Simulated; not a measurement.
TePb₂Se:
```yaml
crystal:
  lattice:
    - [2.24713, 1.29738, 7.33220]
    - [-2.24713, 1.29738, 7.33220]
    - [0.00000, -2.59477, 7.33220]
  atoms:
    - { symbol: Te, position: [0.50000, 0.50000, 0.50000] }
    - { symbol: Pb, position: [0.74461, 0.74461, 0.74461] }
    - { symbol: Pb, position: [0.25539, 0.25539, 0.25539] }
    - { symbol: Se, position: [0.00000, 0.00000, 0.00000] }
```

Relaxed with r²SCAN. Special points in fractions of this cell's reciprocal vectors: Γ (0.000, 0.000, 0.000); T (0.500, 0.500, 0.500); H2 (0.812, 0.188, 0.500); H0 (0.500, -0.188, 0.188); L (0.500, 0.000, 0.000); S0 (0.344, -0.344, 0.000); S2 (0.656, 0.000, 0.344); F (0.500, 0.000, 0.500).

Problem. List the band energies nearest the valence-band maximum at these points for plane-wave PAW r²SCAN.

Solution. In eV from the valence-band maximum; about four levels below and three above (degenerate sets whole), none deeper than 8.9 eV; points with the same levels are listed once.

```json
[
 {"k": "Γ", "below": "-1.59 -0.91 -0.91 0.00", "above": "0.94 1.74 1.74"},
 {"k": "T", "below": "-1.03 -1.03 -0.91 -0.77", "above": "2.36 2.69 2.85 2.85"},
 {"k": "H2", "below": "-2.71 -2.47 -1.32 -1.30", "above": "2.48 2.76 3.63"},
 {"k": "L", "below": "-2.59 -1.99 -1.98 -1.92", "above": "3.36 3.40 3.67"},
 {"k": "S0", "below": "-3.15 -2.17 -1.80 -0.63", "above": "1.82 3.22 3.45"},
 {"k": "F", "below": "-2.95 -1.17 -1.11 0.00", "above": "0.88 1.76 1.77"}
]
```

Space group R-3m. The workflow started from a Materials Project entry (that database holds measured and hypothetical structures alike); the Crystallography Open Database copy checked does not list it. With Te and Se taken as one species the cell has the higher symmetry Fm-3m, so it may be an ordered model of a mixed-site phase. Whether it is the stable phase at ambient conditions was not checked. Symmetry was held in the r²SCAN relaxation; of distortions, only those at the zone centre were tested. Scalar-relativistic: spin–orbit coupling is off unless named, which matters more the heavier the elements.

Potentials: the later of the program's two PAW sets.
